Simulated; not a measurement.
MgSb (P-6m2), two-dimensional strain map

Computed with DFT PBEsol, scalar-relativistic, plane waves, PAW. Cutoff 420 eV, Γ-centred 15×15×12 k-points, Gaussian smearing of 0.15 eV. No spin polarisation. Energies are free energies at this smearing, counted from the undisturbed cell; pressure is positive in compression.

Zero of the scan (as given, not relaxed at this level; it stands at -1.8 GPa, and it needn't be the usual structure):

```xyz
2
Lattice="3.6964 0.0000 0.0000 -1.8482 3.2012 0.0000 0.0000 0.0000 4.3381" Properties=species:S:1:pos:R:3 pbc="T T T"
Mg    3.6964    0.0000    0.0000
Sb    1.8482    1.0671    2.1690
```

The cell is strained by p along both x and y and by q along z, fractional coordinates fixed. Points are written (p, q).

Energy above the undisturbed cell in meV/atom (a dash: not computed):

| p \ q | -0.030 | -0.015 | 0.000 | 0.030 |
| --- | --- | --- | --- | --- |
| -0.030 | 3.8 | -1.9 | -3.8 | -0.2 |
| 0.000 | -3.2 | – | 0.0 | ? |
| 0.030 | 13.1 | – | ? | 51.4 |

Problem. Fill in the withheld energies.

Solution. (0.000, 0.030): 15.8; (0.030, 0.000): 27.0.

Run times: 10 of the runs behind this (PBEsol single point; inputs of 2 atoms) needed 9.2 to 13 s of wall time each (median 11 s), on one thread (processor not recorded). Launch command: `dft run input.yaml --threads 1 --pin off --max-ram 1228MiB --backend cpu --events-out ev --progress --plain --runs-dir out`. The program was a development build.
